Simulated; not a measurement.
VO$_{2}$ (rutile)

```xyz
6
Lattice="4.5403 0.0000 0.0000 0.0000 4.5403 0.0000 0.0000 0.0000 2.8303" Properties=species:S:1:pos:R:3 pbc="T T T"
V      0.0000     0.0000     0.0000
V      2.2701     2.2701     1.4151
O      1.3635     1.3635     0.0000
O      3.6336     0.9067     1.4151
O      0.9067     3.6336     1.4151
O      3.1768     3.1768     0.0000
```

The volume is varied about the relaxed value V₀ at fixed cell shape. The atoms relax within the cell's symmetry.

Method: r2SCAN (plane waves to 500 eV, PAW, scalar-relativistic). k mesh 10×10×16 (Γ-centred), Fermi-Dirac smearing 0.05 eV. E stands for the smeared free energy. Compression counts positive. With the shape held, the modulus is that of even scaling; a crystal free to change shape is softer. Relaxed VO2 ends ferromagnetic. This is a high-temperature form of VO2. VO2 is run spin-polarised and with no Hubbard U. VO2 was relaxed with its symmetry unable to fall. The magnetic order is the one the run started from; other orders were not tried. ΔE is measured from the relaxed starting cell. The last digit holds for this mesh only.

```json
[
 {"V (Å³/atom)": "9.141", "ΔE (meV/atom)": "30.6"},
 {"V (Å³/atom)": "9.257", "ΔE (meV/atom)": "19.1"},
 {"V (Å³/atom)": "9.374", "ΔE (meV/atom)": "10.4"},
 {"V (Å³/atom)": "9.491", "ΔE (meV/atom)": "withheld"},
 {"V (Å³/atom)": "9.607", "ΔE (meV/atom)": "1.1"},
 {"V (Å³/atom)": "9.724", "ΔE (meV/atom)": "0.0"},
 {"V (Å³/atom)": "9.841", "ΔE (meV/atom)": "1.0"},
 {"V (Å³/atom)": "9.957", "ΔE (meV/atom)": "4.1"},
 {"V (Å³/atom)": "10.074", "ΔE (meV/atom)": "8.9"},
 {"V (Å³/atom)": "10.191", "ΔE (meV/atom)": "15.3"},
 {"V (Å³/atom)": "10.307", "ΔE (meV/atom)": "23.2"}
]
```

Problem. Fit a third-order Birch-Murnaghan form (E₀, V₀, B₀, B₀′ free) to the given rows and predict ΔE at V = 9.491.

Solution. Least squares on the 10 given rows: ΔE = E₀ + (9V₀B₀/16)·y²·[2 + (B₀′ − 4)y], y = (V₀/V)^(2/3) − 1, with V₀ = 9.723 Å³/atom, B₀ = 243.3 GPa (160.2 GPa = 1 eV/Å³; the term in eV is multiplied by 1000), B₀′ = 6.07, E₀ = 0.01 meV/atom; root-mean-square residual 0.04 meV/atom. At 9.491 the fit gives 4.5 meV/atom; the calculation gives 4.5 meV/atom, the same to the digits shown. For the pressure the fit gives 6.3 GPa against the computed 6.4 GPa.

(A scan under strain: stresses follow from slopes of the energy per volume, elastic moduli from its curvatures.)
